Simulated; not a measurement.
**Question.** Free-standing sheets of CaSe, P-3m1 layer and SrO, square layer are relaxed with PBE in a plane-wave PAW code. Aligned at the vacuum level, what band offsets and what type of junction result?

**Answer.** CaSe: VBM -5.54, CBM -2.17 eV; SrO: VBM -3.28, CBM -1.25 eV. Valence offset 2.25 eV (SrO higher), conduction offset 0.93 eV (CaSe lower): type II (staggered).

Natural alignment of Kohn–Sham levels: no interface dipole, strain or quasiparticle shift.

All cells were relaxed under the symmetry of their starts (and spin orders); stability against distortions was not tested throughout. Spin–orbit coupling is left out wherever it is not named. Constructed layers (a layer type filled with these elements): CaSe, P-3m1 layer; SrO, square layer.

Potentials: the later of the program's two PAW sets.

Edges and masses are those of Kohn–Sham bands, whose gap is no quasiparticle gap.
